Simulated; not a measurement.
YF₃:
Space group Pnma (No. 62); a = 6.3774 Å, b = 6.8640 Å, c = 4.3763 Å, α = β = γ = 90.00°

| atom | site | symmetry | x | y | z |
|---|---|---|---|---|---|
| Y | 4c | .m. | 0.3689 | 0.2500 | 0.0620 |
| F | 8d | 1 | 0.1653 | 0.0632 | 0.3796 |
| F | 4c | .m. | 0.0226 | 0.2500 | 0.9118 |

Relaxed with r²SCAN.

### Question
Give the optical modes at the zone centre with their infrared activity from DFPT, DFT-r²SCAN with PAW potentials.

### Answer
Transverse frequencies, without the LO–TO term; a row sums one degenerate level.

```tsv
ω (cm⁻¹)	degeneracy	IR ((D/Å)²/amu)	activity
119	1	0.00	IR-inactive
123	1	0.00	IR-inactive
135	1	13.71	IR
138	1	0.00	IR-inactive
143	1	0.00	IR-inactive
150	1	0.00	IR-inactive
165	1	0.00	IR-inactive
170	1	0.00	IR-inactive
173	1	0.05	IR
192	1	0.00	IR-inactive
195	1	0.00	IR-inactive
202	1	0.00	IR-inactive
216	1	18.18	IR
219	1	0.00	IR-inactive
220	1	0.00	IR-inactive
231	1	7.28	IR
240	1	0.48	IR
243	1	0.00	IR-inactive
253	1	25.10	IR
261	1	0.00	IR-inactive
262	1	13.91	IR
269	1	0.00	IR-inactive
272	1	0.00	IR-inactive
275	1	0.11	IR
293	1	0.00	IR-inactive
305	1	7.51	IR
309	1	0.00	IR-inactive
320	1	4.37	IR
329	1	8.29	IR
336	1	0.00	IR-inactive
340	1	0.00	IR-inactive
342	1	0.00	IR-inactive
345	1	0.00	IR-inactive
364	1	15.55	IR
365	1	0.00	IR-inactive
366	1	0.00	IR-inactive
367	1	0.00	IR-inactive
388	1	0.00	IR-inactive
389	1	4.68	IR
401	1	0.14	IR
414	1	0.00	IR-inactive
434	1	1.58	IR
438	1	0.00	IR-inactive
484	1	0.51	IR
510	1	0.00	IR-inactive
```

### Question
How high does the top mode go among those that the LO–TO term moves?

### Answer
519 cm⁻¹ for q along x, 525 cm⁻¹ for q along y, 498 cm⁻¹ for q along z.

The workflow started from a Materials Project entry (that database holds measured and hypothetical structures alike); the Crystallography Open Database files this formula in space group No. 62, but the cells were not matched. Its standing as an ambient phase is unchecked. The cell was relaxed with r²SCAN under the symmetry of its start; its stability against distortions is not shown here. No spin polarisation was allowed.

Potentials: the earlier of the program's two PAW sets. The files were generated under PBE; for other functionals the program regenerates the frozen cores, and for LDA and PBEsol the local potential too.
